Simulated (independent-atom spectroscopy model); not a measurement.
Calculated thin-foil intensities (RBEB ionisation, xraylib yields and rates) for an ideal detector. Only a fixed set of main lines is modelled (Kα, Kβ; from Sc Lℓ, Lη, Lα, Lβ1-4,6,15, Lγ1-3; from Gd Mα and Mβ, which are rough), and Siegbahn partners within 80 eV are merged at their weighted mean. Lines under 0.5 % are left out. Conditions: 200 keV beam, spectrum up to 20 keV.

Question: Every element of the compound shows at least one peak. Which elements are present, and in what ratio?

```
energy (keV)  relative intensity
       0.392                23.3
       2.307                73.3
       2.464                 4.5
       4.993                 4.1
       5.589                 1.1
       5.633               100.0
       6.196                 6.6
       6.206                44.3
       6.317                 9.7
       6.370                0.94
       6.587                16.7
       7.183                 7.6
       7.482                 3.9
```

In this model the signal per atom, relative to the largest, is 0.467 for the peak at 0.392, 0.977 for the peak at 2.307, 1.00 for the peak at 5.633.

Answer: Sm₄S₃N₂. Assignments: 0.392 N Kα1,2, 2.307 S Kα1,2, 2.464 S Kβ1,3, 4.993 Sm Lℓ, 5.589 Sm Lη, 5.633 Sm Lα1,2, 6.196 Sm Lβ4, 6.206 Sm Lβ1, 6.317 Sm Lβ3, 6.370 Sm Lβ6, 6.587 Sm Lβ2,15, 7.183 Sm Lγ1, 7.482 Sm Lγ2,3. Intensity over signal per atom gives N 23.3/0.467 ≈ 50, S 73.3/0.977 ≈ 75, Sm 100.0/1.00 ≈ 100, in the ratio 2 : 3 : 4.
